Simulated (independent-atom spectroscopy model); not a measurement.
## Photoelectron survey of EuCd₂Sb₂

Material: EuCd₂Sb₂, density 6.86 g/cm³ (from a DFT-relaxed cell). Simulated without chemical shifts from Dirac-Slater cross sections, dipole angular factors and TPP-2M paths; analyser transmission is flat. The TPP-2M gap parameter is set to 0, which shortens the paths if the solid is an insulator. Listed are full shells bound by more than 14 eV, with kinetic energy above 150 eV and area above 1 % of the strongest (a doublet is listed only if both partners pass the cuts on binding and kinetic energy, and then whole if its stronger partner passes 1 %); Auger lines and the 2s levels of N, O and F are left out, and shallow levels are bands in real solids.

Conditions: photon energy 1253.6 eV, 54.7° between source and analyser.

```
binding energy (eV)  assignment  relative intensity
               22.0       Eu 5p                 2.9
               32.0       Eu 5s                 1.0
               32.1    Sb 4d5/2                16.3
               33.3    Sb 4d3/2                11.3
               63.9       Cd 4p                17.3
               95.6       Sb 4p                21.5
              109.8       Cd 4s                 5.1
              127.7    Eu 4d5/2                22.1
              133.0    Eu 4d3/2                15.2
              153.2       Sb 4s                 6.0
              257.0    Eu 4p3/2                12.1
              284.0    Eu 4p1/2                 5.4
              360.0       Eu 4s                 4.4
              405.2    Cd 3d5/2                83.3
              411.9    Cd 3d3/2                57.0
              528.2    Sb 3d5/2               100.0
              537.5    Sb 3d3/2                68.2
              618.4    Cd 3p3/2                40.7
              652.6    Cd 3p1/2                19.0
              766.4    Sb 3p3/2                38.2
              772.0       Cd 3s                11.8
              812.7    Sb 3p1/2                16.8
              940.0       Sb 3s                 9.6
```

Question: How do the shares of the listed intensity compare with the atomic fractions?

Answer: Sb: 49.2 % of the intensity, 40.0 % of the atoms; Cd: 40.0 % of the intensity, 40.0 % of the atoms; Eu: 10.8 % of the intensity, 20.0 % of the atoms. Subshell cross sections and mean free paths differ from peak to peak.
